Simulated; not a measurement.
ZnS:
```cif
data_S2Zn2
_chemical_formula_sum 'Zn2 S2'
_space_group_name_H-M_alt 'P63mc'
_space_group_IT_number 186
_space_group_name_Hall 'P 6c -2c'
_cell_length_a 3.73813
_cell_length_b 3.73813
_cell_length_c 6.14304
_cell_angle_alpha 90.000
_cell_angle_beta 90.000
_cell_angle_gamma 120.000
loop_
_atom_site_label
_atom_site_type_symbol
_atom_site_symmetry_multiplicity
_atom_site_Wyckoff_symbol
_atom_site_fract_x
_atom_site_fract_y
_atom_site_fract_z
_atom_site_occupancy
Zn1 Zn 2 b 0.33333 0.66667 0.00059 1
S1 S 2 b 0.33333 0.66667 0.37441 1
```

Relaxed at zero pressure with DFT-LDA with PAW potentials.

The volume is lowered by 6 % and shape and atoms relax at that volume. What pressure results, and how do the axes share the change?

6.1 GPa; a -2.1 %, b -2.1 %, c -1.9 %; the energy rises by 20 meV/atom.

The gap sampled on the k-mesh is 2.19 eV before. And after?

2.47 eV.

Give the new structure.


Space group P6₃mc (No. 186); a = 3.658 Å, b = 3.658 Å, c = 6.029 Å, α = 90.00°, β = 90.00°, γ = 120.00°

```csv
atom,site,symmetry,x,y,z
Zn,2b,3m.,0.3333,0.6667,0.0011
S,2b,3m.,0.3333,0.6667,0.3739
```

The phase is kept; no other phase was compared at this pressure.

Space group P6_3mc (wurtzite). The LDA relaxation kept the symmetry of its start.

Potentials: the earlier of the program's two PAW sets. The files were generated under PBE; for other functionals the program regenerates the frozen cores, and for LDA and PBEsol the local potential too.
